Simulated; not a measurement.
Mo2CO2:
```
CELL_PARAMETERS angstrom
      2.91055     0.00000     0.00000
     -1.45528     2.52061     0.00000
      0.00000     0.00000    37.00000
ATOMIC_POSITIONS crystal
  O  0.33333 0.66667 0.43092
  Mo 0.66667 0.33333 0.46283
  C  0.00000 0.00000 0.50049
  Mo 0.33333 0.66667 0.53635
  O  0.00000 0.00000 0.56908
```
The layer is periodic in x and y and isolated along z.

Relaxed with PBE. Special points in fractions of this cell's reciprocal vectors: Γ (0.000, 0.000, 0.000); M (0.500, 0.000, 0.000); K (0.333, 0.333, 0.000).

Question: List the band energies nearest the Fermi level at these points for the unnamed program at the PBE level (PAW).

Answer: In eV from the Fermi level; about four levels below and three above (degenerate sets whole), none deeper than 8.9 eV; points with the same levels are listed once.

```tsv
k	below	above
Γ	-2.11 -0.51 -0.51 -0.30	1.23 1.23 1.50
M	-2.48 -2.21 -1.73 -0.15	1.96 2.28 2.44
K	-3.95 -3.71 -3.36 -0.61	0.64 1.13 1.22
```

Space group P3m1 (M2XT2 MXene (mixed sites)-type). The layer was typed in or built on a layer type; whether it exists free-standing was not checked. The cell was relaxed with PBE under the symmetry of its start; its stability against distortions is not shown here. No spin polarisation was allowed. No Hubbard U is applied. Scalar-relativistic: spin–orbit coupling is off unless named, which matters more the heavier the elements.

Potentials: the later of the program's two PAW sets.
